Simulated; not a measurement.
## CeC, settings compared

Input:

```yaml
crystal:
  lattice:
    - [0.0, 2.656695, 2.656695]
    - [2.656695, 0.0, 2.656695]
    - [2.656695, 2.656695, 0.0]
  atoms:
    - { symbol: Ce, position: [0.0, 0.0, 0.0] }
    - { symbol: C, position: [0.5, 0.5, 0.5] }
  symmetry: { tolerance: 0.0003 }
kpoints:
  mp_grid: { grid: [6, 6, 6], shift: [0, 0, 0] }
magnetization:
  spin_polarized: false
scf:
  occupations: { method: fermi_dirac }
hamiltonian:
  pseudopotentials: { kind: paw }
  xc: pbesol
basis:
  ecutwfc: 420
output:
  forces: true
  stress: true
  eigenvalues: true
relax:
  max_steps: 40
  cell: {}
```

Run with:

```bash
dft run input.yaml --threads 1 --pin off --max-ram 2560MiB --backend cpu --events-out ev --progress --plain --runs-dir out
```

Origin of the cell: a known structure type with other elements, at an estimated volume, so it need not be a known compound.

The smearing width isn't typed, so it takes its default of 0.1 eV.

Output of this run (shortened):

```
band count auto-derived: 18 (N_el = 16.0; filled up to band 8; 12 by the electrons, moments and atoms)
Pseudopotentials: kind: paw
Pseudopotential: Ce, paw, valence charge 12, recommended cutoff 420 eV (normal), Ce.paw
Pseudopotential: C, paw, valence charge 4, recommended cutoff 420 eV (normal), C.paw
Functional definition: PBEsol
  exchange = pbesol_x
  correlation = pbesol_c
Crystal: 2 atoms, lattice volume = 37.502 Å³
Basis set: ecut = 420 eV, 725 PW (Γ), exchange–correlation on 54×54×54 points (8 copies of the dense FFT grid, shifted against one another)
Bands: 18, of which v1, the nominal top of the filled ones, is band 8 counted from 1 (7 counted from 0)
Symmetry: 48 space group operations
Space group: Fm-3m (ITA 225), of the structure as read, at distance tolerance 1.0e-3 Å
k-points: 16 of 216
[… 5 lines left out …]
Initial density: superposition of atomic densities (neutral atoms: chi_scale 0, normalization atom), corrected by the library's trained network
Functional: x = pbesol(κ = 0.804, μ = 0.123457), c = pbesol(β = 0.046)
SCF iter   1: F=—  HF=-6731.459462 eV  Δρ=1.30e-2  dr2=6.49e-2
SCF iter   2: F=—  HF=-6731.447282 eV  Δρ=6.20e-3  dr2=1.56e-2
SCF iter   3: F=—  HF=-6731.443759 eV  Δρ=7.14e-4  dr2=2.08e-4
SCF iter   4: F=—  HF=-6731.443705 eV  Δρ=1.66e-4  dr2=7.68e-6
SCF iter   5: F=—  HF=-6731.443711 eV  Δρ=8.93e-5  dr2=2.64e-6
SCF iter   6: F=—  HF=-6731.443711 eV  Δρ=3.70e-5  dr2=3.73e-7
SCF iter   7: F=-6731.443711 eV  HF=-6731.443711 eV  Δρ=6.80e-6  dr2=9.87e-9
relax step   1: F+E_penalty+E_count = -6731.443711 eV  Δ(F+E_penalty+E_count) = +0.000e0 eV  max|allowed force component| = 0.0 eV/Å  Δτ_max = 0.0000 Å  P = -10.824 GPa  Ω = 37.502 Å³  (7 SCF […]
relax step   2: F+E_penalty+E_count = -6731.563545 eV  Δ(F+E_penalty+E_count) = -1.198e-1 eV  max|allowed force component| = 0.0 eV/Å  Δτ_max = 0.0000 Å  P = +5.460 GPa  Ω = 32.280 Å³  energy […]
relax step   3: F+E_penalty+E_count = -6731.585297 eV  Δ(F+E_penalty+E_count) = -2.175e-2 eV  max|allowed force component| = 0.0 eV/Å  Δτ_max = 0.0000 Å  P = -0.564 GPa  Ω = 33.861 Å³  energy […]
relax step   4: F+E_penalty+E_count = -6731.585726 eV  Δ(F+E_penalty+E_count) = -4.286e-4 eV  max|allowed force component| = 0.0 eV/Å  Δτ_max = 0.0000 Å  P = -0.022 GPa  Ω = 33.707 Å³  energy […]
relax step   5: F+E_penalty+E_count = -6731.583667 eV  Δ(F+E_penalty+E_count) = +2.059e-3 eV  max|allowed force component| = 0.0 eV/Å  Δτ_max = 0.0000 Å  P = -0.126 GPa  Ω = 33.707 Å³  stress off target by 1.26e-1 GPa […]
relax step   6: F+E_penalty+E_count = -6731.583711 eV  Δ(F+E_penalty+E_count) = -4.471e-5 eV  max|allowed force component| = 0.0 eV/Å  Δτ_max = 0.0000 Å  P = -0.003 GPa  Ω = 33.672 Å³  energy […]
relax step   7: F+E_penalty+E_count = -6731.583662 eV  Δ(F+E_penalty+E_count) = +4.961e-5 eV  max|allowed force component| = 0.0 eV/Å  Δτ_max = 0.0000 Å  P = -0.004 GPa  Ω = 33.672 Å³  stress off target by 3.88e-3 GPa […]
SCF 7 converged in 7 iterations: F = -6731.583662 eV  dr2 = 8.10e-17
basis re-selected at this cell: Δ(F+E_penalty+E_count) = +4.961e-5 eV, ΔP = -0.001 GPa vs the last step (what re-selecting the basis moved, of the pressure what is left beyond the Pulay corre […]
SCF converged after 7 iterations
Free energy (F): -6731.583662 eV
Harris-Foulkes:  -6731.583662 eV  (|F-HF|=0.00e0)
Internal energy: -6731.514402 eV  (E = F + TS)
E sigma→0 (E₀):  -6731.549032 eV
Entropy (-TS):   -0.069259 eV (-34.630 meV/atom)
Fermi energy:    13.714849 eV
--- Per-component energies (eV) ---
  E_band       = 29.411595
  E_kinetic    = 468.216034
  E_local      = -352.632920  (includes V_loc(G=0)·N_el)
  E_nonlocal   = -29.152886
  E_hartree    = 111.241129
  E_xc         = -274.643676
  E_vxc        = -313.070255  (∫ρ·V_xc dr)
  E_paw        = -5477.483988  (= ΣΔE_a)
  E_vpaw       = 33.569357  (= ΣTr[D̂ρ^β])
  E_aug_tail   = 0.000006  (compensation charges beyond the density's cutoff)
  E_ewald      = -1177.305498
  E_core_change = 0.247396  (= ΣΔE_core)
  E_smearing   = -0.069259  (= −TS)
  Σ components = -6731.583662   (vs F -6731.583662, Δ=0.00e0)
--- Forces (eV/Å), atoms counted from 1 ---
  atom   1  Ce     0.000000    -0.000000     0.000000
  atom   2  C      0.000000     0.000000     0.000000
  max |Σ_I F_I| component: 0.0 eV/Å
--- Stress (GPa, compression-positive) ---
       -0.003881      -0.000000      -0.000000
       -0.000000      -0.003881      -0.000000
       -0.000000      -0.000000      -0.003881
  P = ⅓ Tr σ = -0.0039 GPa (-0.039 kbar)
--- Relaxed structure (5 steps of the walk, 5 accepted, 2 SCFs on fresh bases) ---
  F+E_penalty+E_count = -6731.583662 eV   max|allowed force component| = 0.0 eV/Å   (the final SCF, on the basis selected at the relaxed cell)
  cell:  # Å, volume = 33.6720 Å³
    - [0.0, 2.562986, 2.562986]
    - [2.562986, 0.0, 2.562986]
    - [2.562986, 2.562986, 0.0]
  atoms:
    - { symbol: Ce, position: [0.0, 0.0, 0.0] }
    - { symbol: C, position: [0.500000, 0.500000, 0.500000] }
```

The same input was run again with these changes:

1. `basis.ecutwfc` 420 → "40.4 Ry"; `scf.occupations.method` fermi_dirac → methfessel_paxton; `scf.occupations.width` default → 0.15; `hamiltonian.xc` pbesol → pbe
2. `hamiltonian.hubbard` default → { sites: [{ species: Ce, l: f, u_eff: 8.0 }], double_counting: amf }; `scf.convergence.dr2_threshold` default → 1.0e-08
3. `basis.ecutrho_ratio` default → 4; `kpoints.mp_grid.grid` [6, 6, 6] → [4, 4, 4]
4. `scf.occupations` { method: fermi_dirac } → { method: fermi_dirac, width: 1.0 }; `scf.max_iter` default → 60

```tsv
run	end	SCF iterations	volume (Å³/atom)	max force component (eV/Å)	moment (μB)	ΔE(σ→0) (meV/atom)
base	converged	45	16.84	0.000	–	0
1	converged	41	17.59	0.000	–	–
2	converged	61	16.93	0.000	–	–
3	converged	43	16.96	0.000	–	-6.27
4	converged	37	19.32	0.000	–	-250.36
```

Energies are compared only where functional, datasets, charge and starting cell are the same.


Not properties of the system: run 3 (too coarse or loose: `kpoints.mp_grid.grid` = [4, 4, 4]), run 4 (a smearing of electronvolts).

Caveats of the base run: f shells without a U or exact exchange are poorly placed; no spin polarisation, so a magnetic state may lie lower; no spin-orbit coupling, though heavy elements are present; the k mesh is coarse if the cell is a metal; the relaxation held the start's symmetry, so the end may be a saddle point.

Run 4: wide smearing.

The base run ran for 5.7 s on 1 thread of Intel(R) Xeon(R) Platinum 8375C CPU @ 2.90GHz (Ice Lake), with other jobs on the host, peak memory 0.4 GiB, from the program's own first density.
